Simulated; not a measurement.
ZrN:
```yaml
crystal:
  lattice:
    - [0.00000, 2.29301, 2.29301]
    - [2.29301, 0.00000, 2.29301]
    - [2.29301, 2.29301, 0.00000]
  atoms:
    - { symbol: N, position: [0.00000, 0.00000, 0.00000] }
    - { symbol: Zr, position: [0.50000, 0.50000, 0.50000] }
```

Relaxed with r²SCAN. Special points in fractions of this cell's reciprocal vectors: Γ (0.000, 0.000, 0.000); X (0.500, 0.000, 0.500); U (0.625, 0.250, 0.625); K (0.375, 0.375, 0.750); L (0.500, 0.500, 0.500); W (0.500, 0.250, 0.750).

List the band energies nearest the Fermi level at these points for r²SCAN with spin–orbit coupling (plane waves, PAW).

In eV from the Fermi level; about four levels below and three above (degenerate sets whole), none deeper than 8.9 eV; points with the same levels are listed once.

```tsv
k	below	above
Γ	-0.36 -0.36 -0.36 -0.36 -0.28 -0.28	1.71 1.71 1.71 1.71
X	-3.48 -3.48 -3.43 -3.43	3.51 3.51 4.58 4.58
U	-4.80 -4.80 -0.68 -0.68	3.54 3.54 3.79 3.79
L	-6.07 -6.07 -6.06 -6.06	3.15 3.15 3.19 3.19
W	-5.13 -5.13 -4.98 -4.98	1.08 1.08 1.12 1.12
```

Space group Fm-3m (rock salt). Symmetry was held in the r²SCAN relaxation; of distortions, only those at the zone centre were tested. No spin polarisation was allowed. With an odd number of electrons in the cell and no spin polarisation, the count alone makes it a metal.

Potentials: the later of the program's two PAW sets.
